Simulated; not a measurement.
Rb₂PdF₆ in space group Fm-3m (No. 225; Rb on 8c, Pd on 4a, F on 24e), LDA in a plane-wave PAW code. The conduction-band minimum lies at X, with 3 equivalent valleys. Second derivatives d²E/dk² of the lowest band at one valley (eV·Å²), along Cartesian directions:

| direction | d²E/dk² |
|---|---|
| [100] | 4.729 |
| [010] | 3.512 |
| [001] | 3.512 |
| [110] | 4.121 |
| [101] | 4.121 |
| [011] | 3.513 |

Task: Find the principal effective masses, the density-of-states mass and the conductivity mass.

Result: Off-diagonal terms follow from H_xy = H[110] − (H_xx + H_yy)/2, and m*/mₑ = 7.620 eV·Å² over each eigenvalue: 1.6, 2.2, 2.2. One valley's DOS mass (m₁m₂m₃)^(1/3) = 2.0, conductivity mass 3/(Σ 1/mᵢ) = 1.9 mₑ.

Task: What effective density of states Nc follows at 300 K for parabolic valleys?

Result: Nc = 2.509e19 × 3 × (2.0)^(3/2) ≈ 2.1e20 cm⁻³.

Task: With the computed static dielectric constant 4.91 (mean of the diagonal), estimate a hydrogenic donor's binding energy and radius.

Result: E = 13.606 eV × 1.9/4.91² ≈ 1100 meV; a = 0.529 Å × ε/m* ≈ 1.4 Å. Semilocal masses tend to be too small where the gap is.

The workflow started from a Materials Project entry (that database holds measured and hypothetical structures alike); the Crystallography Open Database files this formula in space group No. 225, but the cells were not matched. Its standing as an ambient phase is unchecked. The cell was relaxed with LDA under the symmetry of its start; phonons on a q-mesh show no instability. The run is not spin-polarised. Spin–orbit coupling is left out wherever it is not named.

Potentials: the later of the program's two PAW sets.
